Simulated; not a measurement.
## Property card for InHO2

InHO2:
```xyz
8
Lattice="4.5207 0.0000 0.0000 0.0000 5.2823 0.0000 0.0000 0.0000 3.2879" Properties=species:S:1:pos:R:3 pbc="T T T"
In     2.2603     2.6412     1.6440
In     0.0000     0.0000     0.0000
H      2.2603     0.0000     1.6440
H      0.0000     2.6412     0.0000
O      1.2611     4.5901     1.6440
O      3.2596     0.6922     1.6440
O      3.5214     3.3334     0.0000
O      0.9992     1.9489     0.0000
```

Space group Pnnm (No. 58); conventional cell a = 4.5207 Å, b = 5.2823 Å, c = 3.2879 Å, α = β = γ = 90.00°.

Method: plane-wave PAW PBEsol. Geometry: relaxed at this level of theory. Other levels are named where they apply.

**Cell and energy**

- Volume per atom: 9.81 Å³
- Density: 6.25 g/cm³
- Formation energy from the elements (no fitted shifts): -1.44 eV/atom

**Electronic structure**

Band gap: 1.98 eV (direct)
Valence-band maximum: at Γ
Conduction-band minimum: at Γ
Electron effective mass: 0.22, 0.22, 0.24 mₑ (principal values)
Electron effective mass with spin–orbit coupling: 0.22, 0.22, 0.24 mₑ (principal values)
Hole effective mass: 1.2 along x (mₑ)
Hole effective mass with spin–orbit coupling: 1.2 along x (mₑ)
HSE06 gap on the PBEsol cell: 3.66 eV
Gap with spin–orbit coupling: 1.98 eV

**Mechanics**

- Bulk modulus (Birch–Murnaghan fit): 165 GPa
- Pressure derivative B′: 4.8
- Elastic constants (relaxed ions, GPa): C11 = 256, C22 = 258, C33 = 267, C12 = 131, C13 = 116, C23 = 108, C44 = 52.9, C55 = 59.2, C66 = 101
- Mechanical stability: stable (all eigenvalues of C positive)
- Hill bulk and shear moduli: 166 and 69.2 GPa
- Young's modulus: 182 GPa
- Poisson's ratio: 0.32
- Debye temperature from the elastic constants: 518 K

**Dielectric response**

* **Electronic dielectric constant ε∞ (DFPT)**: 4.44 (xx), 4.38 (yy), 4.30 (zz)
* **Born charges (a third of the trace)**: In +3.35, H +1.01, O -2.18 e

**Phonons**

* **Highest zone-centre frequency (without LO–TO term)**: 1432 cm⁻¹
* **Zone-centre stability**: unstable, softest mode 321i cm⁻¹

The first step of the workflow began from a Materials Project structure, measured or hypothetical; the Crystallography Open Database copy checked does not list it. COD files the formula under space group No. 31. Its standing as an ambient phase is unchecked. The PBEsol relaxation kept the symmetry of its start. The references are the lowest solids computed at this level, not always the standard phases (solids in place of the gases). Spin–orbit coupling is left out wherever it is not named.

Potentials: the later of the program's two PAW sets.
